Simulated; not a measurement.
CsLaCdTe3 under compression: one row to predict

The structure comes from a generated guess, relaxed at this level; another structure or a mixture of phases may lie lower.

Theory: DFT PBE, scalar-relativistic, plane waves, PAW. The final run on the 6-atom cell used 420 eV, a Γ-centred 6×6×2 mesh, 0.02 eV smearing and no spin polarisation.

```cif
data_structure
_symmetry_space_group_name_H-M 'P3m1'
_symmetry_Int_Tables_number 156
_cell_length_a 4.7230
_cell_length_b 4.7230
_cell_length_c 13.0089
_cell_angle_alpha 90.000
_cell_angle_beta 90.000
_cell_angle_gamma 120.000
_cell_volume 251.31
loop_
_atom_site_label
_atom_site_type_symbol
_atom_site_symmetry_multiplicity
_atom_site_Wyckoff_symbol
_atom_site_fract_x
_atom_site_fract_y
_atom_site_fract_z
_atom_site_occupancy
Cs1 Cs 1 b 0.33333 0.66667 0.75745 1
La1 La 1 a 0.00000 0.00000 0.41267 1
Cd1 Cd 1 b 0.33333 0.66667 0.06078 1
Te1 Te 1 c 0.66667 0.33333 0.55037 1
Te2 Te 1 a 0.00000 0.00000 0.97961 1
Te3 Te 1 b 0.33333 0.66667 0.28061 1
```

The cell was set to several volumes, with shape and atoms relaxed at each where symmetry leaves them free. Pressure is positive in compression, and energies count from the lowest row.

| row | V (Å³/atom) | P (GPa) | ΔE (meV/atom) | gap on mesh (eV) |
| --- | --- | --- | --- | --- |
| 1 | 36.858 | 4.31 | 60.2 | 1.19 |
| 2 | 38.115 | 2.95 | 31.9 | 1.30 |
| 3 | 39.371 | ? | ? | ? |
| 4 | 40.628 | 0.83 | 3.2 | 1.42 |
| 5 | 41.884 | 0.00 | 0.0 | 1.32 |
| 6 | 43.141 | -0.70 | 2.8 | 1.24 |
| 7 | 44.397 | -1.29 | 10.6 | 1.16 |
| 8 | 46.073 | -1.93 | 27.5 | 1.06 |

Question: Find B = −V·ΔP/ΔV from rows 4 and 6 and from rows 1 and 2, and from the two its slope B′ and its value B0 at zero pressure.

Answer: Rows 4 and 6 give −(40.628 + 43.141)/2 × (-0.70 − (0.83))/(43.141 − 40.628) = 25.5 GPa at a mean pressure of 0.07 GPa. Rows 1 and 2 give −(36.858 + 38.115)/2 × (2.95 − (4.31))/(38.115 − 36.858) = 40.6 GPa at a mean pressure of 3.63 GPa. So B′ = (40.6 − 25.5)/(3.63 − (0.07)) = 4.24 and B0 = 25.5 − 4.24 × (0.07) = 25.2 GPa. A third-order Birch–Murnaghan fit to all the energies gives B0 = 25.2 GPa and B′ = 4.6.

Question: Estimate the pressure and energy of row 3.

Answer: From row 5, V0 = 41.884 × (1 + (0.00)/25.2) = 41.884 Å³/atom. Murnaghan's form P = (B0/B′)·[(V0/V)^B′ − 1] gives (25.2/4.24) × [(41.884/39.371)^4.24 − 1] = 1.78 GPa; the computed pressure is 1.80 GPa, so the estimate is off by -0.02 GPa. The work of compression from row 4, with the mean of the two pressures, gives ΔE = 3.2 + (1.78 + 0.83)/2 × (40.628 − 39.371)/160.2 × 1000 = 13.4 meV/atom (1 eV/Å³ = 160.2 GPa); the computed value is 13.3 meV/atom.

Question: Fit the gap against pressure through the other rows and estimate it at the computed pressure of row 3.

Answer: Over the 7 rows the mean pressure is 0.5957 GPa and the mean gap is 1.241 eV. The sums of products of deviations are S_xx = 31.36 and S_xy = 0.5555, so the slope is 0.5555/31.36 = 0.01771 (r = 0.34, rms misfit 0.10 eV). At 1.80 GPa the line gives 1.241 + (0.01771) × (1.80 − 0.5957) = 1.26 eV. The computed value is 1.39 eV, so the line is off by -0.13 eV, no more than the largest miss among the fitted rows (0.17 eV). The rows follow a line poorly: the gap bends, or the lowest transition changes along the series.

Spin–orbit coupling, which can matter for Te, is left out. Kohn–Sham gaps at this level usually fall short of measured ones. The missing spin–orbit coupling can work the other way here. All volumes keep the k mesh of the relaxed cell. A later test with randomly moved atoms came back to the same energy, though modes that don't fit the test's cell weren't probed.

Timing: 9 of the runs behind this (inputs of 6 atoms; 1 unconverged or failed) lasted 68 s to 3 min of wall time each (median 82 s), on one thread of Intel Xeon Platinum 8259CL (Skylake/Cascade Lake). Among them: PBE cell relaxation, 81 s; PBE fixed-volume relaxation (7 runs), 68 to 94 s each. Launch command: `dft run input.yaml --threads 1 --pin off --max-ram 2560MiB --backend cpu --events-out ev --progress --plain --runs-dir out`. Each time covers all that its run computed. The hosts were shared with other jobs. The program was a development build.
